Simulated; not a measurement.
MoN:
```cif
data_Mo4N4
_chemical_formula_sum 'N4 Mo4'
_space_group_name_H-M_alt 'Fm-3m'
_space_group_IT_number 225
_space_group_name_Hall '-F 4 2 3'
_cell_length_a 4.29200
_cell_length_b 4.29200
_cell_length_c 4.29200
_cell_angle_alpha 90.000
_cell_angle_beta 90.000
_cell_angle_gamma 90.000
loop_
_atom_site_label
_atom_site_type_symbol
_atom_site_symmetry_multiplicity
_atom_site_Wyckoff_symbol
_atom_site_fract_x
_atom_site_fract_y
_atom_site_fract_z
_atom_site_occupancy
N1 N 4 a 0.00000 0.00000 0.00000 1
Mo1 Mo 4 b 0.50000 0.50000 0.50000 1
```
(The calculation used a cell of 2 atoms; values per cell refer to that cell.)

Relaxed with PBEsol.

Q: Decompose the optical modes at the zone centre into irreducible representations, and say which are infrared and Raman allowed.

A: Point group m-3m: Γ_opt = T1u. Infrared: T1u. Raman: none.

Q: Assign frequencies (DFPT, PBEsol in a plane-wave PAW code).

A: T1u 192 cm⁻¹.

The start of the workflow was typed in or built on a structure type; the Crystallography Open Database copy checked does not list it. COD files the formula under space group No. 186, so this cell is another polymorph or a model. Its standing as an ambient phase is unchecked. The PBEsol relaxation kept the symmetry of its start. At this level the phase is mechanically unstable. The workflow began spin-polarised and lost its moments. As this level gives no gap, phonon frequencies hold no LO–TO term and depend on the k-mesh and smearing (Fermi–Dirac, 0.1 eV here).

Potentials: the later of the program's two PAW sets.
